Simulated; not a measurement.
A sheet of H₂Si₉ (H-ended (110) sheet of 9 planes, Pmma in the vacuum cell, 22 atoms) under equal strain ε along x and y, atoms relaxed, plane-wave PAW PBE. Strained cells keep size and symmetry, so buckling is not allowed; words on stability below refer to the unstrained layer.

```csv
ε (%),tension xx (N/m),gap on the k-mesh (eV)
-4,-16.56,0.28
-2,-7.82,0.70
0,0.01,0.86
2,6.86,0.87
4,?,?
```

Fit the shown tensions and predict the withheld one.

A parabola gives σ = 0.00 + 366.8ε + (-1181)ε² N/m, whose slope estimates C11 + C12. At ε = 0.04 that is 12.78 N/m. The run itself gave 12.71 N/m.

Do the same for the gap, with a straight line.

E_g = 0.77 + (9.65)ε eV gives 1.16 eV. The run gave 0.86 eV, so a line does not hold over the range.

The layer was typed in or built on a layer type; whether it exists free-standing was not checked. The PBE relaxation kept the symmetry of its start; its stability against distortions is not shown here.

Potentials: the later of the program's two PAW sets.
